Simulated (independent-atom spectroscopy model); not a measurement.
Peak areas are calculated for a homogeneous solid (computed cross sections, dipole angular factors, TPP-2M paths, tabulated binding energies of the elements, no chemical shifts). The TPP-2M gap parameter is set to 0, which shortens the paths if the solid is an insulator. Listed are full shells bound by more than 14 eV, with kinetic energy above 150 eV and area above 1 % of the strongest (a doublet is listed only if both partners pass the cuts on binding and kinetic energy, and then whole if its stronger partner passes 1 %); Auger lines and the 2s levels of N, O and F are left out, and shallow levels are bands in real solids. Conditions: photon energy 1486.7 eV, 54.7° between source and analyser; density 6.726 g/cm³.

**Question.** Which composition gives this spectrum?

| binding energy (eV) | relative intensity |
| --- | --- |
| 17.0 | 3.1 |
| 19.8 | 1.6 |
| 37.8 | 1.6 |
| 66.2 | 18.4 |
| 68.0 | 9.5 |
| 99.2 | 6.7 |
| 99.8 | 3.4 |
| 109.0 | 43.4 |
| 110.8 | 11.0 |
| 149.7 | 11.6 |
| 206.5 | 17.8 |
| 223.2 | 8.5 |
| 291.0 | 6.9 |
| 852.7 | 98.7 |
| 870.0 | 50.1 |
| 883.8 | 100.0 |
| 902.4 | 67.7 |
| 1008.6 | 29.9 |
| 1187.0 | 27.1 |
| 1274.0 | 10.0 |

In this model the signal per atom, relative to the largest, is 1.00 for the peak at 883.8, 0.493 for the peak at 852.7, 0.0580 for the peak at 149.7.

A. CeSiNi
B. Ce₃Si₄Ni₄
C. Ce₆SiNi₄
D. CeSi₂Ni₂

**Answer.** D. Assignments: 17.0 Ce 5p3/2, 19.8 Ce 5p1/2, 37.8 Ce 5s, 66.2 Ni 3p3/2, 68.0 Ni 3p1/2, 99.2 Si 2p3/2, 99.8 Si 2p1/2, 109.0 Ce 4d, 110.8 Ni 3s, 149.7 Si 2s, 206.5 Ce 4p3/2, 223.2 Ce 4p1/2, 291.0 Ce 4s, 852.7 Ni 2p3/2, 870.0 Ni 2p1/2, 883.8 Ce 3d5/2, 902.4 Ce 3d3/2, 1008.6 Ni 2s, 1187.0 Ce 3p3/2, 1274.0 Ce 3p1/2. Intensity over signal per atom gives Ce 100.0/1.00 ≈ 100, Ni 98.7/0.493 ≈ 200, Si 11.6/0.0580 ≈ 200, in the ratio 1 : 2 : 2.
